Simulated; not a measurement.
MgAl$_{2}$O$_{4}$:
```
CELL_PARAMETERS angstrom
      0.00000     4.05254     4.05254
      4.05254     0.00000     4.05254
      4.05254     4.05254     0.00000
ATOMIC_POSITIONS crystal
  Mg 0.75000 0.75000 0.75000
  Mg 0.50000 0.50000 0.50000
  Al 0.62500 0.12500 0.12500
  Al 0.12500 0.12500 0.62500
  Al 0.12500 0.62500 0.12500
  Al 0.12500 0.12500 0.12500
  O  0.36145 0.36145 0.36145
  O  0.33435 0.88855 0.88855
  O  0.36145 0.36145 0.91565
  O  0.88855 0.33435 0.88855
  O  0.91565 0.36145 0.36145
  O  0.88855 0.88855 0.88855
  O  0.36145 0.91565 0.36145
  O  0.88855 0.88855 0.33435
```

Relaxed with DFT-PBEsol with PAW potentials. Indices refer to the conventional cell of Fd-3m, a = b = c = 8.1051 Å, α = β = γ = 90.00°.

Q: Simulate the powder diffraction pattern (Cu Kα, λ = 1.54184 Å; lines above 1 %) up to 2θ = 90°.

A: Simulated powder pattern, Cu Kα, λ = 1.54184 Å (kinematic, ideal powder, no thermal factors, no anomalous dispersion; the 30 strongest lines at most, above 1 %, up to 2θ = 90°):

| 2θ (°) | d (Å) | I/Imax (%) | hkl |
|---|---|---|---|
| 18.96 | 4.679 | 36 | (111) |
| 31.21 | 2.866 | 34 | (220) |
| 36.78 | 2.444 | 100 | (311) |
| 38.48 | 2.340 | 1.1 | (222) |
| 44.72 | 2.026 | 59 | (400) |
| 55.55 | 1.654 | 9.5 | (422) |
| 59.24 | 1.560 | 52 | (511)+(333) |
| 65.10 | 1.433 | 79 | (440) |
| 68.49 | 1.370 | 4.0 | (531) |
| 73.96 | 1.282 | 3.0 | (620) |
| 77.18 | 1.236 | 12 | (533) |
| 78.24 | 1.222 | 1.1 | (622) |
| 82.44 | 1.170 | 7.9 | (444) |
| 85.57 | 1.135 | 3.9 | (551) |

The cell was relaxed with PBEsol under the symmetry of its start; phonons on a q-mesh show no instability.

Potentials: the earlier of the program's two PAW sets. The files were generated under PBE; for other functionals the program regenerates the frozen cores, and for LDA and PBEsol the local potential too.
